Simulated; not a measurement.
Total density of states per atom from DFT-r²SCAN with PAW potentials, in 0.25 eV bins, energy from the Fermi level:

```tsv
E (eV)	states/eV/atom
-7.85	0.15
-7.60	0.25
-7.35	0.24
-7.10	0.15
-6.85	0.19
-6.60	0.32
-6.35	0.36
-6.10	0.31
-5.85	0.37
-5.60	0.27
-5.35	0.37
-5.10	0.48
-4.85	0.49
-4.60	0.32
-4.35	0.66
-4.10	0.57
-3.85	0.63
-3.60	0.83
-3.35	0.97
-3.10	1.19
-2.85	1.09
-2.60	0.88
-2.35	1.28
-2.10	0.95
-1.85	1.18
-1.60	1.22
-1.35	1.04
-1.10	0.79
-0.85	0.71
-0.60	0.95
-0.35	0.72
-0.10	0.55
0.15	0.69
0.40	0.53
0.65	0.23
0.90	0.15
1.15	0.73
1.40	0.48
1.65	0.22
1.90	0.41
2.15	0.46
2.40	0.41
2.65	0.30
2.90	0.41
3.15	0.49
3.40	0.65
3.65	0.40
3.90	0.43
4.15	0.59
4.40	0.42
4.65	0.50
```

Pick the material that matches.
A) SiO2, P6_222 (Si on 3c, O on 6j)
B) Y3SiS2, Immm (Y on 4j, Y on 2d, Si on 2a, S on 4i)
C) AlPd, P2_13 (Al on 4a, Pd on 4a)
D) FeSi, P2_13 (Fe on 4a, Si on 4a)

D, FeSi, P2_13 (Fe on 4a, Si on 4a). Within 0.5 eV of the Fermi level: Fe 3d 88 %, Si 3p 7 %. Projections are on Löwdin-orthogonalised atomic valence shells; empty p or d shells of many metals are not among them.

The cell was relaxed with r²SCAN under the symmetry of its start. Magnetic state: ferromagnetic, chosen from 2 collinear starts compared on coarse meshes (ties went to the first, and starts can fall back to one state), not a proven ground state. Other orbital occupations within this spin state were not tried.

Potentials: the later of the program's two PAW sets.
